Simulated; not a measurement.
LaScO3 (Pnma), relaxed and computed with several functionals (plane waves, PAW).

```csv
functional,a (Å),c (Å),V (Å³/atom),gap (eV),ΔH_f (eV/atom),B₀ by P(V) fit (GPa),K_Hill (GPa),G_Hill (GPa),ε∞,ε0,"highest Γ mode, no LO–TO term (cm⁻¹)",electron conductivity mass (mₑ),Θ_D (K)
PBEsol,5.764,5.639,13.07,3.93,-3.57,166,167,83.5,5.08,31.4,660,1.2,530
LDA,5.710,5.595,12.72,3.90,-3.71,179,180,87.7,5.09,29.5,682,1.2,542
PBE,…,…,…,…,…,…,…,…,…,…,…,…,…
```

Task: Fill in the missing entries.

Result: 
- PBE, a (Å): 5.835
- PBE, c (Å): 5.698
- PBE, V (Å³/atom): 13.54
- PBE, gap (eV): 3.92
- PBE, ΔH_f (eV/atom): -3.50
- PBE, B₀ by P(V) fit (GPa): 152
- PBE, K_Hill (GPa): 153
- PBE, G_Hill (GPa): 78.9
- PBE, ε∞: 5.00
- PBE, ε0: 34.8
- PBE, highest Γ mode, no LO–TO term (cm⁻¹): 635
- PBE, electron conductivity mass (mₑ): 1.3
- PBE, Θ_D (K): 518

All cells were relaxed under the symmetry of their starts (and spin orders); stability against distortions was not tested throughout. Rows with no word on spin ran without spin polarisation. Scalar-relativistic: spin–orbit coupling is off unless named, which matters more the heavier the elements.

Potentials: the later of the program's two PAW sets.

The program is a plane-wave DFT code.

Formation energies count from the lowest solids of the elements computed at the same level, not from gases.
